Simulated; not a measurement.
MnFeAs:
```
CELL_PARAMETERS angstrom
      3.59628     0.00000     0.00000
      0.00000     3.59628     0.00000
      0.00000     0.00000     5.91597
ATOMIC_POSITIONS crystal
  Fe 0.00000 0.00000 0.00000
  Fe 0.50000 0.50000 0.00000
  As 0.00000 0.50000 0.73549
  As 0.50000 0.00000 0.26451
  Mn 0.00000 0.50000 0.32484
  Mn 0.50000 0.00000 0.67516
```
The run is spin-polarised; directions of the spins, atom by atom: ↓ ↓ 0 0 ↑ ↑.

Relaxed with PBEsol. Special points in fractions of this cell's reciprocal vectors: Γ (0.000, 0.000, 0.000); X (0.000, 0.500, 0.000); M (0.500, 0.500, 0.000); Z (0.000, 0.000, 0.500); R (0.000, 0.500, 0.500); A (0.500, 0.500, 0.500).

Question: List the band energies nearest the Fermi level at these points for PBEsol in a plane-wave PAW code.

Answer: In eV from the Fermi level; about four levels below and three above (degenerate sets whole), none deeper than 8.9 eV; points with the same levels are listed once.

```tsv
k	below	above
Γ ↑	-1.06 -0.83 -0.83 -0.03	0.20 0.20 0.77
X ↑	-0.64 -0.64 -0.52 -0.52	0.22 0.22 1.03 1.03
M ↑	-1.32 -1.32 -0.56 -0.56	0.18 0.18 0.24 0.24
Z ↑	-1.72 -1.69 -1.14 -1.14	0.05 0.77 0.88
R ↑	-0.43 -0.43 -0.26 -0.26	2.44 2.44 3.27 3.27
A ↑	-0.56 -0.56 -0.43 -0.43	0.25 0.25 1.45 1.45
Γ ↓	-1.18 -1.18 -0.55 -0.41	0.00 0.00 0.28
X ↓	-1.35 -1.35 -0.63 -0.63	0.78 0.78 0.95 0.95
M ↓	-1.50 -1.50 -1.11 -1.11	0.69 0.69 1.00 1.00
Z ↓	-1.26 -1.26 -0.66 -0.66 -0.49	0.11 0.58 0.71
R ↓	-0.95 -0.95 -0.88 -0.88	0.61 0.61 1.27 1.27 1.28 1.28
A ↓	-1.11 -1.11 -0.95 -0.95	0.85 0.85 0.90 0.90
```

Space group P4/nmm. The workflow started from an entry of the Crystallography Open Database (COD), which files this formula under 2 space groups. Its standing as an ambient phase is unchecked. The cell was relaxed with PBEsol under the symmetry of its start, which this spin order keeps; its stability against distortions is not shown here. The final state is ferrimagnetic, chosen from 5 collinear starts compared on coarse meshes (ties went to the first, and starts can fall back to one state), not a proven ground state. Scalar-relativistic: spin–orbit coupling is off unless named, which matters more the heavier the elements.

Potentials: the later of the program's two PAW sets.
